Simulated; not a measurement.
(001) slab cut from the bulk of PbBrF, P4/nmm (No. 129); the slab's formula is Pb2Br2F:

```
CELL_PARAMETERS angstrom
4.15748 0.00000 0.00000
0.00000 4.15748 0.00000
0.00000 0.00000 28.76922
ATOMIC_POSITIONS crystal
Pb 0.00000 0.50000 0.26070
Br 0.50000 0.00000 0.30626
Br 0.00000 0.50000 0.40185
Pb 0.50000 0.00000 0.44742
F 0.50000 0.50000 0.50000
F 0.00000 0.00000 0.50000
Pb 0.00000 0.50000 0.55258
Br 0.50000 0.00000 0.59815
Br 0.00000 0.50000 0.69374
Pb 0.50000 0.00000 0.73930
```

Computed with DFT PBE, scalar-relativistic, plane waves, PAW. Cutoff 420 eV; k points 7×7×1 on the computed 10-atom cell (Γ-centred); Gaussian smearing, width 0.05 eV; no spin polarisation. The cell repeats along c with a dipole correction in the vacuum.

(1) What forces act on the atoms?

Spin-orbit coupling is left out, which matters for the bands of heavy elements. Charge leaks into the vacuum, so work functions can be off.

Answers

(1)
| atom | Fx (eV/Å) | Fy (eV/Å) | Fz (eV/Å) |
| --- | --- | --- | --- |
| Pb1 | 0.000 | 0.000 | 0.486 |
| Br2 | 0.000 | 0.000 | -0.537 |
| Br3 | 0.000 | 0.000 | 0.014 |
| Pb4 | 0.000 | 0.000 | 0.040 |
| F5 | 0.000 | 0.000 | 0.000 |
| F6 | 0.000 | 0.000 | 0.000 |
| Pb7 | 0.000 | 0.000 | -0.040 |
| Br8 | 0.000 | 0.000 | -0.014 |
| Br9 | 0.000 | 0.000 | 0.537 |
| Pb10 | 0.000 | 0.000 | -0.486 |

Wall times: PBE cell relaxation (6 atoms), 20 s; PBE single point (10 atoms), 34 s. They ran on one thread (processor not recorded). This isn't a like-for-like benchmark. The program was a development build.
